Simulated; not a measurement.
Input and command of a plane-wave DFT calculation:

```yaml
crystal:
  lattice:
    - [-1.9946032732, 1.9946032732, 3.7657294824]
    - [1.9946032732, -1.9946032732, 3.7657294824]
    - [1.9946032732, 1.9946032732, -3.7657294824]
  atoms:
    - { symbol: Sb, position: [0.2605525068, 0.2605525068, 0.0] }
    - { symbol: Sb, position: [0.0105525068, 0.5105525068, 0.5] }
    - { symbol: Sb, position: [0.4894474932, 0.9894474932, 0.5] }
    - { symbol: Sb, position: [0.7394474932, 0.7394474932, 0.0] }
    - { symbol: "N", position: [0.0, 0.0, 0.0] }
    - { symbol: "N", position: [0.75, 0.25, 0.5] }
basis:
  ecutwfc: 420
kpoints:
  mp_grid: { grid: [8, 8, 8] }
hamiltonian:
  xc: pbesol
scf:
  occupations: { method: gaussian, width: 0.1 }
output:
  forces: true
  stress: true
  eigenvalues: true
relax:
  adjacent_minimum: "off"
  f_tol: 0.05
  max_steps: 60
  cell: { stress_tol: 0.5 }
```

```bash
dft run input.yaml --threads 1 --pin off --max-ram 2560MiB --backend cpu --events-out ev --progress --plain --runs-dir out
```

Processor: Intel(R) Xeon(R) CPU @ 2.60GHz (Ice Lake), 1 thread, on a host shared with other jobs.

Problem. Estimate time, memory and problem size.

Solution. About 96 s on 1 thread of Intel(R) Xeon(R) CPU @ 2.60GHz (Ice Lake), on a shared host, peak memory 0.54 GiB. It solves 42 bands at 59 k points (the mesh reduced by symmetry) with about 2147 plane waves (on the last cell), in 72 SCF iterations over 11 ionic steps.
